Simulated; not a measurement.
LiCuP2O6 — O-17 NMR of the central transition

Cell: a Materials Project structure (computed, not necessarily an observed phase).

```
Li Cu P O
1.0
     5.27609   -5.44088    0.00000
     5.27609    5.44088    0.00000
    -1.83696    0.00000    4.41851
Li Cu P O
2 2 4 12
Cartesian
  4.8169 2.9567 1.1046
  3.8984 -2.9567 3.3139
  3.8984 4.3647 3.3139
  4.8169 -4.3647 1.1046
  6.1833 0.9242 3.2566
  2.5320 -0.9242 1.1619
  7.1018 -0.9242 1.0473
  1.6135 0.9242 3.3712
  2.5161 0.3467 2.1709
  2.3242 2.0695 3.9814
  5.4725 2.0695 2.6463
  7.6110 1.1519 3.7548
  0.1858 1.1519 2.8730
  1.1043 -1.1519 0.6637
  3.2427 -2.0695 1.7722
  7.1176 0.3467 0.0384
  8.5295 -1.1519 1.5455
  1.5976 -0.3467 4.3801
  6.1991 -0.3467 2.2476
  6.3910 -2.0695 0.4371
```

Sites (sets of like atoms) are named by element and the number of their first atom in this list.

All values are calculated (DFT, r2SCAN, plane waves and PAW, scalar-relativistic, 500 eV cutoff, Γ-centred 4×4×6 k-points, Fermi–Dirac smearing 0.02 eV), not measured.

O-17 has I = 5/2 and Q = -25.58 mb (Pyykkö 2018); at 7.05 T its Larmor frequency is ν₀ = 40.7 MHz. Only the quadrupole interaction is simulated: positions count from each site's isotropic chemical shift, and shift anisotropy, dipolar and J coupling are left out.

Problem. Give C_Q, η, the quadrupolar product P_Q = |C_Q|(1 + η²/3)^½, the second-order isotropic shift and the breadth of the pattern (static powder) for each O site.

Solution. 

| site | first shell | C_Q (MHz) | η | P_Q (MHz) | δ_QIS (ppm) | breadth (kHz) |
| --- | --- | --- | --- | --- | --- | --- |
| O9 | 2 P at 1.61–1.62 Å, angle 139°; also 1 Cu at 3.24 Å | -9.04 | 0.34 | 9.21 | -307 | 81.8 |
| O10 | 1 P at 1.48 Å, 1 Li at 1.90 Å, angle 150°; also 1 Cu at 2.86 Å | -5.47 | 0.18 | 5.50 | -110 | 26.6 |
| O12 | 1 P at 1.53 Å, 1 Cu at 1.88 Å, 1 Li at 2.10 Å; also 1 Cu at 2.76 Å | -6.26 | 0.39 | 6.42 | -149 | 40.6 |

δ_QIS = −(ν_Q²/30ν₀²)[I(I+1) − 3/4](1 + η²/3) × 10⁶ ppm with ν_Q = 3|C_Q|/[2I(2I−1)]; it falls as 1/B₀² in ppm, and the breadth as 1/B₀ in kHz.

At O9 V_zz runs parallel to the line that joins its two neighbours (within 1°). At O10 V_zz points along the shorter of its two bonds, to P (within 1°). At O12 V_zz points along its shortest bond, to P (within 9°).

At this cell the principal stresses reach 5 GPa in size with r2SCAN, which can matter for small gradients. The largest force is 0.5 eV/Å, so the atoms aren't at the calculated equilibrium and relaxing them would move these values.

The run took 3 min of wall time (3 min of CPU time) and 1.4 GiB at its peak, on 1 thread of Arm Neoverse V1 (aarch64; 8 cores open to the job, memory cap 2.5 GiB, no GPU), a shared host with a load of 0.5 a core.
